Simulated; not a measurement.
A: Mg (space group R-3m), a = b = 3.170 Å, c = 23.333 Å, α = β = 90.00°, γ = 120.00°
B: InSb (space group Cmcm), a = 6.009 Å, b = 6.245 Å, c = 17.309 Å, α = 90.00°, β = 90.00°, γ = 90.00°
C: Ni₂P (space group P-62m), a = b = 5.805 Å, c = 3.318 Å, α = β = 90.00°, γ = 120.00°
D: In₂Ge₂O₇ (space group C2/m), a = 6.6545 Å, b = 8.8677 Å, c = 4.9604 Å, α = γ = 90.00°, β = 102.09°
E: In₂Si₂O₇ (space group C2/m), a = 6.6320 Å, b = 8.6496 Å, c = 4.7251 Å, α = 90.00°, β = 102.67°, γ = 90.00°

Scan: energy against volume (even scaling of the relaxed cell, symmetry kept). All come from one method, each on a k mesh of its own. All were relaxed with their symmetry unable to fall. Ni2P is run without spin polarisation. Spin-orbit coupling is left out. This structure of InSb comes from the Materials Project and wasn't matched to a measured cell, so whether it has been observed is unchecked; the measured ambient cells at hand have space group No. 216. This structure of Mg comes from the Materials Project and wasn't matched to a measured cell, so whether it has been observed is unchecked; the measured ambient cells at hand have space group No. 194.

Task: Order them by bulk modulus at fixed cell shape (fitted) (lowest first) at the level PBEsol (plane waves to 420 eV, PAW, scalar-relativistic).

Result: A (37.2 GPa), B (48.5 GPa), D (140 GPa), E (163 GPa), C (220 GPa)

(Under strain, the slope of the energy per volume gives the stress and its curvature an elastic modulus.)
